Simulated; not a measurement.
Name crystals whose computed values (PBE (plane waves, PAW)) fall in these windows: gap (eV) 3.8 to 5.1; electron conductivity mass (mₑ) 0.33 to 0.43.



| crystal | gap (eV) | electron conductivity mass (mₑ) |
|---|---|---|
| BN, zinc blende | 4.46 | 0.39 |
| MgO, rock salt | 4.46 | 0.34 |
| AlN, rock salt | 4.44 | 0.39 |
| SiO2, rutile | 5.05 | 0.42 |
Others may fit too.

Not the usual ambient phase: AlN, rock salt; SiO2, rutile. All cells were relaxed under the symmetry of their starts (and spin orders); stability against distortions was not tested throughout.

Potentials: the earlier of the program's two PAW sets.
